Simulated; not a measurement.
# ZrS2 (CdI2 type), scan of one atom of the cell

Relaxed ZrS$_{2}$ (CdI2 type):

```xyz
3
Lattice="3.6348 0.0000 0.0000 -1.8174 3.1478 0.0000 0.0000 0.0000 5.7202" Properties=species:S:1:pos:R:3 pbc="T T T"
Zr     0.0000     0.0000     0.0000
S      0.0000     2.0985     1.4605
S      1.8174     1.0493     4.2597
```

In each cell atom 1 (Zr, nearest neighbour S at 2.557 Å; its periodic images, 3.6 Å or more away, move with it) moves by s·(0.707, 0.707, 0.000) (along Cartesian [110]), the rest being held.

Method: PBE-D3(BJ) (plane waves to 420 eV, PAW, scalar-relativistic). k mesh 8×8×5 (Γ-centred), Fermi-Dirac smearing 0.05 eV. Energies are smeared free energies. Compression counts positive. F∥ is the force on the atom along that direction. F⊥ is the part of the force across the line. ZrS2 is run without spin polarisation. ZrS2 was relaxed with its symmetry unable to fall. The zero of ΔE is the undisplaced structure.

```
s (Å)   ΔE (meV/cell)  |F⊥| (eV/Å)  P (GPa)  F∥ (eV/Å)
------  -------------  -----------  -------  ---------
-0.260          152.3        0.189     2.38      1.429
-0.208           89.4        0.099     1.51      1.005
-0.156           46.4        0.043     0.85      0.662
-0.104           19.2        0.013     0.38      0.392
-0.052            4.6        0.002     0.10      0.179
0.000             0.0        0.000     0.01      0.000
0.052             4.6        0.002     0.10     -0.179
0.104            19.2        0.013     0.38     -0.392
0.156            46.4        0.043     0.85     -0.662
0.208            89.4        0.099     1.51     -1.005
0.260           152.3        0.189     2.38     -1.429
```

What the scan shows:

| Quantity | Result |
|---|---|
| Energy at s = 0.260 Å | 152.3 meV/cell |
| Force along the line at s = -0.260 Å | 1.43 eV/Å |
| Symmetry of the curve | even: the same for both signs |
| Shape of the curve | a single well with its minimum at or next to zero displacement |
| Force constant k = d²E/ds² at s = 0 (finite differences) | 3.34 eV/Å² |
| Harmonic estimate at the end of the scan | ½ks² = 113.0 meV/cell against the computed 152.3 meV/cell, so the well is stiffer than harmonic there |

(A displaced cell: forces are minus the slopes of the energy, force constants its curvatures, and phonons follow from these.)
